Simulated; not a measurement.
# RaCu in the CrB-type structure

Level of theory: DFT, PBE, scalar-relativistic, no spin polarisation; plane waves to 600 eV with PAW datasets, Γ-centred 8×8×8 mesh, 0.05 eV Gaussian smearing; PAW files: the program's generated set soft_2.

```
Ra Cu
1.0
     2.30114   -7.17228    0.00000
     2.30114    7.17228    0.00000
     0.00000    0.00000    4.54317
Ra Cu
2 2
Direct
  0.86976 0.13024 0.25000
  0.13024 0.86976 0.75000
  0.53709 0.46291 0.25000
  0.46291 0.53709 0.75000
```

The cell came from substitution into a structure type; no database entry of this phase was matched, which doesn't show that none exists.

Cell and atoms are those of this level's equilibrium.

Path: Γ–Y–C0 | Σ0–Γ–Z–A0 | E0–T–Y | Γ–S–R–Z–T, with Γ = (0.000, 0.000, 0.000), Y = (-0.500, 0.500, 0.000), C0 = (-0.276, 0.724, 0.000), Σ0 = (0.276, 0.276, 0.000), Z = (0.000, 0.000, 0.500), A0 = (0.276, 0.276, 0.500), E0 = (-0.276, 0.724, 0.500), T = (-0.500, 0.500, 0.500), S = (0.000, 0.500, 0.000), R = (0.000, 0.500, 0.500) in reciprocal vectors of the calculation's cell.

Problem. Is it a metal or an insulator, and if it has a gap, where are the band edges on this path?

Solution. A metal: bands cross the Fermi level.

Bands as a text map, energy in eV from the Fermi level (dashes), each leg drawn with the same width:
```
  2.86 |*         ***** *****              ****  ***     *              
  2.57 |**            ** ** *           **   *   ********               
  2.29 |             * **    *              * *     *                   
  2.00 |  ******  *** *               * ** *  ***  * *   *              
  1.71 |**      **     ********    *** *  **** * **   ***  *        ****
  1.43 |********************* ***       ******  *****    ** ******** ***
  1.14 |  ********   **    ***   **    *     ****    *  * **        *   
  0.86 |**************  ***  ******          ******** **  **********    
  0.57 |    ***   ***  *   *    **  ***     * ***      ***              
  0.29 |  **   *     **     ****  **                 ***      ******    
  0.00 |**------*--------****-*-----**---***--*--**-----******------****
 -0.29 |             *                * *  *          *** *             
 -0.57 |         * ** * *    *         *     *     * *   *              
 -0.86 |          *          *              *       *                   
 -1.14 |          *    *                                 *              
 -1.43 |         * **  **   * *                    ***  * *             
 -1.71 |**      *    **  ***     *******    *    **   **   ****         
 -2.00 |  *    **********    ****       ******     *****   *   *********
 -2.29 |**************** **************************  *******************
 -2.57 |****************************************************************
 -2.86 |************************************************* **************
 -3.14 |***********************             ***************             
 -3.43 |                      **************               *************
 -3.71 |                      *             *              *            
 -4.00 |           ***                                *****             
 -4.29 |         **   *      *               *       *                  
 -4.57 |    *****      *                      ***   *                   
 -4.86 |  **            *   *                      *                    
        Γ    Y     CΣ     Γ    Z    AE    T     YΓ     S    R    Z     T
```

These numbers lack spin–orbit coupling.

The PBE single point behind this (4 atoms in its input) needed 4.7 min of wall time on 2 threads (processor not recorded). The program was a development build.
